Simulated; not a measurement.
The relaxed structure here is a generated cell of Zr2Ge: the first start was made by placing the elements on the sites of a structure type, and the end was not matched to a known phase here, so it may be hypothetical.

The end point of a relaxation of Zr2Ge. Space group Fm-3m (No. 225), anti-fluorite type. Computed with r2SCAN (plane waves to 500 eV, PAW, scalar-relativistic).

```cif
data_GeZr2
_chemical_formula_sum 'Zr2 Ge1'
_space_group_name_H-M_alt 'P 1'
_space_group_IT_number 1
_cell_length_a 4.54992
_cell_length_b 4.54992
_cell_length_c 4.54992
_cell_angle_alpha 60.000
_cell_angle_beta 60.000
_cell_angle_gamma 60.000
loop_
_space_group_symop_operation_xyz
  'x, y, z'
loop_
_atom_site_label
_atom_site_type_symbol
_atom_site_fract_x
_atom_site_fract_y
_atom_site_fract_z
_atom_site_occupancy
Zr1 Zr 0.25000 0.25000 0.25000 1
Zr2 Zr 0.75000 0.75000 0.75000 1
Ge1 Ge 0.00000 0.00000 0.00000 1
```

| Property | Result |
|---|---|
| Volume per atom | 22.20 Å³ |
| Density | 6.36 g/cm³ |
| Band gap | zero (metallic) |
| Density of states at the Fermi level | about 0.95 states/eV/atom (0.05 eV Fermi–Dirac broadening, 13×13×13 k-mesh) |
| Shortest distances | Ge–Zr 2.79 Å; Zr–Zr 3.22 Å |
| k-mesh | 13×13×13 |

Band energies at high-symmetry points (eV from the Fermi level; labels of this space group; no spin-orbit coupling), from −5 eV up to 1.2 eV:

```csv
point,energies
Γ,-3.44 -3.44 -3.44 -1.59 -1.59
X,-4.58 -1.53 -1.53 -1.53 -0.88 -0.79
U,-3.96 -2.68 -1.85 -1.38 -0.31 0.00
K,-3.96 -2.68 -1.85 -1.38 -0.31 0.00
L,-3.92 -2.49 -2.49 0.18 0.18 1.02
W,-3.42 -3.42 -1.60 -1.43 -0.14 -0.14
```

No spin polarisation in the result.

The run could not lose the symmetry of its start; a randomly shaken copy of 6 atoms returns to this structure.

All atoms sit on sites fixed by symmetry, so only the cell could relax.
